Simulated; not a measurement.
K2NaFeF6:
```
CELL_PARAMETERS angstrom
      0.00000     4.14355     4.14355
      4.14355     0.00000     4.14355
      4.14355     4.14355     0.00000
ATOMIC_POSITIONS crystal
  K  0.25000 0.25000 0.25000
  K  0.75000 0.75000 0.75000
  Na 0.50000 0.50000 0.50000
  Fe 0.00000 0.00000 0.00000
  F  0.76669 0.76669 0.23331
  F  0.23331 0.23331 0.76669
  F  0.23331 0.76669 0.76669
  F  0.76669 0.23331 0.23331
  F  0.76669 0.23331 0.76669
  F  0.23331 0.76669 0.23331
```
The run started spin-polarised and ended ferromagnetic.

Relaxed with r²SCAN.

Problem. Map the electron localisation function on the plane through (0.250, 0.250, 0.250) spanned by u = [1, 0, 0] and v = [-1, 1, 1] in lattice vectors, from the unnamed program at the r²SCAN level (PAW).

Solution. x is the fraction of u, y of v (the angle between them is 90°; rows are the nearest grid lines); atoms in the plane: K at (0.00, 0.00), K at (0.00, 0.50), Na at (0.50, 0.25), Fe at (0.50, 0.75), F at (0.50, 0.52), F at (0.50, 0.98).
```
y \ x   0.000  0.103  0.172  0.276  0.379  0.448  0.552  0.621  0.724  0.828  0.897   1.00
------  -----  -----  -----  -----  -----  -----  -----  -----  -----  -----  -----  -----
1.00    0.496  0.877  0.717  0.029  0.795  0.726  0.726  0.795  0.031  0.720  0.877  0.496
0.925   0.878  0.835  0.356  0.028  0.662  0.797  0.797  0.662  0.027  0.358  0.835  0.878
0.850   0.354  0.048  0.010  0.028  0.065  0.127  0.127  0.065  0.028  0.010  0.047  0.354
0.775   0.004  0.011  0.021  0.047  0.295  0.723  0.723  0.295  0.047  0.021  0.011  0.004
0.700   0.007  0.008  0.018  0.043  0.201  0.573  0.573  0.200  0.043  0.019  0.008  0.007
0.625   0.721  0.333  0.020  0.021  0.137  0.206  0.206  0.137  0.021  0.021  0.332  0.721
0.550   0.823  0.873  0.575  0.033  0.759  0.757  0.757  0.759  0.033  0.575  0.873  0.823
0.450   0.822  0.874  0.618  0.018  0.684  0.814  0.814  0.684  0.018  0.617  0.875  0.822
0.375   0.720  0.386  0.031  0.006  0.018  0.021  0.021  0.019  0.006  0.030  0.383  0.720
0.300   0.007  0.006  0.009  0.008  0.333  0.617  0.615  0.326  0.008  0.009  0.006  0.007
0.225   0.004  0.007  0.011  0.008  0.485  0.514  0.515  0.485  0.008  0.011  0.007  0.004
0.150   0.355  0.063  0.009  0.006  0.013  0.081  0.081  0.013  0.006  0.009  0.063  0.355
0.0750  0.878  0.839  0.432  0.013  0.507  0.718  0.719  0.507  0.013  0.436  0.839  0.878
0.000   0.496  0.877  0.717  0.029  0.795  0.726  0.726  0.795  0.031  0.720  0.877  0.496
```

The density is the valence pseudo-density with augmentation charge, so density and ELF within about 1 Å of a nucleus are not all-electron values.

Space group Fm-3m. The first step of the workflow began from a Materials Project structure, measured or hypothetical; the Crystallography Open Database copy checked does not list it. Whether it is the stable phase at ambient conditions was not checked. The cell was relaxed with r²SCAN under the symmetry of its start; its stability against distortions is not shown here. Spin order of the final state: ferromagnetic, chosen from 3 collinear starts compared on coarse meshes (ties went to the first, and starts can fall back to one state), not a proven ground state. Other orbital occupations within this spin state were not tried. No Hubbard U is applied.

Potentials: the later of the program's two PAW sets.
